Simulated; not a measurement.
SnTe (rock salt)

```
CELL_PARAMETERS angstrom
      0.00000     3.18510     3.18510
      3.18510     0.00000     3.18510
      3.18510     3.18510     0.00000
ATOMIC_POSITIONS crystal
  Te 0.00000 0.00000 0.00000
  Sn 0.50000 0.50000 0.50000
```

In this cell atom 2 (Sn, nearest neighbour Te at 3.185 Å; its periodic images, 4.5 Å or more away, move with it) is moved by s along Cartesian [111], unit vector (0.577, 0.577, 0.577); all other atoms and the cell stay fixed.

These are r2SCAN (plane waves to 500 eV, PAW, scalar-relativistic) values and carry that method's errors. k mesh 7×7×7 (Γ-centred), Fermi-Dirac smearing 0.05 eV. The energy includes the smearing's −TS. Stress and pressure are positive under compression. SnTe was relaxed with its symmetry unable to fall. Spin-orbit coupling is left out, though Te is heavy. The zero of ΔE is the undisplaced structure.

Question: Estimate the ΔE (meV/cell) and P (GPa) for s (Å) = -0.576, -0.384, -0.192, 0.192, 0.768, 0.960.

Answer: 
```
s (Å)   ΔE (meV/cell)  P (GPa)
------  -------------  -------
-0.576          177.0     3.88
-0.384           28.6     1.75
-0.192           -5.4     0.42
0.192            -5.4     0.42
0.768           470.8     6.64
0.960           888.3     9.78
```

(For displaced atoms, the force is minus the slope of the energy, and its curvature is a force constant, which sets phonon frequencies.)
